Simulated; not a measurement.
hypothetical ZrSe$_{2}$ (fluorite)

```xyz
3
Lattice="0.0000 3.2538 3.2538 3.2538 0.0000 3.2538 3.2538 3.2538 0.0000" Properties=species:S:1:pos:R:3 pbc="T T T"
Zr     0.0000     0.0000     0.0000
Se     1.6269     1.6269     1.6269
Se     4.8806     4.8806     4.8806
```

The slice is a {100} plane (indices of the conventional cell) through the point (0.750, 0.750, 0.750) (fractional), spanned by u = [100] and v = [0 1 -1] in vectors of this cell: u (4.60 Å) and v (4.60 Å, at 90° to u). It covers one period; positions are fractions (u, v).

Level of theory: PBEsol (plane waves to 420 eV, PAW, scalar-relativistic). k mesh 12×12×12. Near the nuclei the fields are pseudised (PAW); where an atom keeps semicore shells as valence, they peak there. ZrSe2 is run without spin polarisation. ZrSe2 was placed on the fluorite prototype; in this space group it isn't among the measured cells at hand, so it is a hypothetical phase, unless it forms under other conditions; the measured ambient cells at hand have space group No. 164. ZrSe2 was relaxed with its symmetry unable to fall.

Question: Predict the map of the valence electron density on the slice.

Answer: 
```
|99876433221100000000011223346789|
|88765433221100000000011223345678|
|77654433211100000000011123344567|
|66544332211100000000011122334456|
|44443322111111111111111112233444|
|33333222111111111111111112223333|
|33332221111111222221111111222333|
|22222111111122222222211111112222|
|22211111112223333333222111111122|
|11111111122233333333322211111111|
|11111111122334444444332211111111|
|00000111223344566654433221110000|
|00000111233445677765443321110000|
|00000112233456788876543322110000|
|00000112233467899987643322110000|
|00000112233467899987643322110000|
|00000112233467899987643322110000|
|00000112233456788876543322110000|
|00000111233445677765443321110000|
|00000111223344566654433221110000|
|11111111122334444444332211111111|
|11111111122233333333322211111111|
|22211111112223333333222111111122|
|22222111111122222222211111112222|
|33332221111111222221111111222333|
|33333222111111111111111112223333|
|44443322111111111111111112233444|
|66544332211100000000011122334456|
|77654433211100000000011123344567|
|88765433221100000000011223345678|
|99876433221100000000011223346789|
|99876433221100000000011223346789|
```
Scale: ten equal steps from -1.24 (start of '0') to 1.66 (end of '9'), in the order '0123456789'. Values: log₁₀ of the valence density in e/Å³. The map has 32 points along u (one character each, u = 0 at the left) and 32 along v (v = 0 in the bottom row). The scale is logarithmic, as a density can span decades between atoms and voids.
